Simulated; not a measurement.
**TiSi, first-principles data**

TiSi:
```
TiSi
1.0
    1.81510    -2.07817     0.00000
    1.81510     2.07817     0.00000
    0.00000     0.00000     3.81123
Ti Si
1 1
Direct
  0.50000   0.50000   0.00000
  0.00000   0.00000   0.50000
```

Space group Cmmm (No. 65); conventional cell a = 3.630 Å, b = 4.156 Å, c = 3.811 Å, α = β = γ = 90.00°.

Method: r²SCAN in a plane-wave PAW code. Geometry: relaxed at this level of theory. Other levels are named where they apply.

**Cell and energy**

Volume per atom: 14.38 Å³
Density: 4.39 g/cm³
Formation energy from the elements (no fitted shifts): -0.53 eV/atom

**Electronic structure**

* **Electronic character**: metallic (no gap)
* **Density of states at the Fermi level**: 0.49 states/eV per atom (mean over ±0.08 eV)

**Mechanics**

* **Bulk modulus (Birch–Murnaghan fit)**: 132 GPa
* **Pressure derivative B′**: 4.9
* **Elastic constants (relaxed ions, GPa)**: C11 = 221, C22 = 150, C33 = 272, C12 = 109, C13 = 115, C23 = 101, C44 = 13.7, C55 = 159, C66 = 92.9
* **Mechanical stability**: stable (all eigenvalues of C positive)
* **Hill bulk and shear moduli**: 138 and 55.8 GPa
* **Young's modulus**: 148 GPa
* **Poisson's ratio**: 0.32
* **Debye temperature from the elastic constants**: 489 K

**Phonons**

- Highest zone-centre frequency: 365 cm⁻¹
- Zone-centre stability: no imaginary mode at Γ

**Charges**

Bader charges: Ti +1.04, Si -1.04 e

The first step of the workflow began from a Materials Project structure, measured or hypothetical; the Crystallography Open Database copy checked does not list it. COD files the formula under space group No. 25, so this cell is another polymorph or a model. Whether it is the stable phase at ambient conditions was not checked. The cell was relaxed with r²SCAN under the symmetry of its start. No spin polarisation was allowed. As this level gives no gap, shear constants depend on the k-mesh and smearing (Fermi–Dirac, 0.1 eV here). As this level gives no gap, phonon frequencies hold no LO–TO term and depend on the k-mesh and smearing (Fermi–Dirac, 0.1 eV here). On the denser mesh and wider smearing of the elastic run this cell carries a stress of 0.3 GPa. The references are the lowest solids computed at this level, not always the standard phases.

Potentials: the later of the program's two PAW sets.
